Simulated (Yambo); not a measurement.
Yambo run on GaAlP₂ (space group P-4m2, No. 115). The wavefunctions are norm-conserving PBE (stringent potentials; Quantum ESPRESSO, 114 Ry, no spin-orbit coupling) ones on a 4×4×2 mesh (17 occupied bands); a = b = 3.8607 Å, c = 5.4467 Å, α = β = γ = 90.00°.

Yambo input:

```
rim_cut
gw0
dyson
el_el_corr
HF_and_locXC
ppa
em1d
RandQpts= 1000000
RandGvec= 1 Ry
EXXRLvcs= 114 Ry
VXCRLvcs= 456 Ry
Chimod= "HARTREE"
% BndsRnXp
 5 | 354 |
%
NGsBlkXp= 15 Ry
% LongDrXp
 1.0 | 1.0 | 1.0 |
%
PPAPntXp= 27.2114 eV
% GbndRnge
 1 | 185 |
%
GTermKind= "BG"
DysSolver= "n"
ExtendOut
% QPkrange
 1 | 1 | 17 | 18 |
 11 | 11 | 18 | 18 |
%
```

k points by index: 1 = Γ, 11 = M.

Resulting energies as the program prints them:

```
#    K-point    Band    Eo [eV]    E [eV]    E-Eo [eV]    Vxc [eV]    Vnlxc [eV]    Sc|Eo [eV]    Sc|E [eV]    dSc/dw|Eo [eV]    Re(Z)    Im(Z)
#
    1    17    0.000000    -0.808150    -0.808150    -12.57848    -14.58162    0.962990    1.194993    -7.810904    0.776970    -0.001531
    1    18    1.670954    1.584403    -0.086551    -9.210776    -5.519794    -3.798948    -3.777533    -6.742337    0.801423    -0.001463
    11    18    1.619208    1.533652    -0.085556    -8.976785    -5.302620    -3.780669    -3.759721    -6.671872    0.803090    -0.001452
```
(The two width columns are left out.) Convergence of these settings isn't established.

Geometry relaxed with PBEsol.

The structure is a Materials Project entry; no match was found in the copy of COD used, and its stability was not checked.
